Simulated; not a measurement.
Q: Au$_{2}$S in space group Pn-3m (No. 224; S on 2a, Au on 4b) is relaxed with plane-wave PAW PBE. What lattice parameters of the conventional cell result?

A: a = 5.328 Å.

Q: Is it a metal or does it have a gap at this level?

A: A gap of 1.97 eV, direct.

The workflow started from an entry of the Crystallography Open Database (COD). Whether it is the stable phase at ambient conditions was not checked. The cell was relaxed with PBE under the symmetry of its start; its stability against distortions is not shown here. The volume moved by 20 % from the start of the relaxation. Spin–orbit coupling is left out wherever it is not named.

Potentials: the later of the program's two PAW sets.
